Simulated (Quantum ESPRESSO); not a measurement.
Field gradients of HfBrN from the PAW reconstruction of the field gradient on a scalar-relativistic PBE ground state (a modified build of Quantum ESPRESSO, JTH datasets). The input of pw.x:

```
&CONTROL
  calculation = 'scf'
  prefix = 'x'
  pseudo_dir = './pseudo'
  outdir = './out'
  tprnfor = .true.
/
&SYSTEM
  ibrav = 0
  nat = 6
  ntyp = 3
  ecutwfc = 50
  ecutrho = 200
  occupations = 'fixed'
  nbnd = 28
/
&ELECTRONS
  conv_thr = 1e-11
/
ATOMIC_SPECIES
Hf 178.490 Hf.GGA_PBE-JTH.UPF
Br 79.904 Br.GGA_PBE-JTH.UPF
N 14.007 N.GGA_PBE-JTH.UPF
CELL_PARAMETERS angstrom
    3.558240000000     0.000000000000     0.000000000000
    0.000000000000     4.104030000000     0.000000000000
    0.000000000000     0.000000000000     8.905170000000
ATOMIC_POSITIONS crystal
Hf     0.500000000000     0.000000000000     0.096090000000
Hf     0.000000000000     0.500000000000     0.903910000000
Br     0.500000000000     0.500000000000     0.671110000000
Br     0.000000000000     0.000000000000     0.328890000000
N      0.500000000000     0.500000000000     0.034050000000
N      0.000000000000     0.000000000000     0.965950000000
K_POINTS automatic
6 6 3 0 0 0
```
Geometry: a computed entry of the Materials Project; it was not checked against measured cells. It is HfBrN in Pmmn; whether this form has been observed was not checked. Stability against distortions was not tested. Forces on the atoms reach 0.12 eV/Å at this level. The layers lie 3.0 Å apart; this gap hangs on dispersion, and neither it nor the stacking was checked against the measured crystal. The run has no spin polarisation.

Vzz is the sum of three terms, each taken along its main axis: the smooth valence density, the ions (nucleus and frozen core) with the augmentation charges of all other spheres, and the all-electron minus smooth density in the atom's own sphere. The split hangs on the datasets.  Cores are frozen. Against all-electron runs on small test molecules, this scheme's |Vzz| missed by −5 % on Br, under 1 % on N. Hf had no test against all-electron runs. Spin–orbit coupling is left out, a limit on Hf.

```csv
site,smooth valence density,ions and other spheres,own sphere,Vzz (a.u.)
"Hf (atoms 1, 2)",0.234,-0.222,…,…
"Br (atoms 3, 4)",0.112,-0.143,…,…
"N (atoms 5, 6)",0.417,-0.392,…,…
```

Q: Fill in the missing entries.

A: 
- Hf (atoms 1, 2), own sphere: 2.282
- Hf (atoms 1, 2), Vzz (a.u.): 2.293
- Br (atoms 3, 4), own sphere: -1.155
- Br (atoms 3, 4), Vzz (a.u.): -1.186
- N (atoms 5, 6), own sphere: 0.045
- N (atoms 5, 6), Vzz (a.u.): 0.069
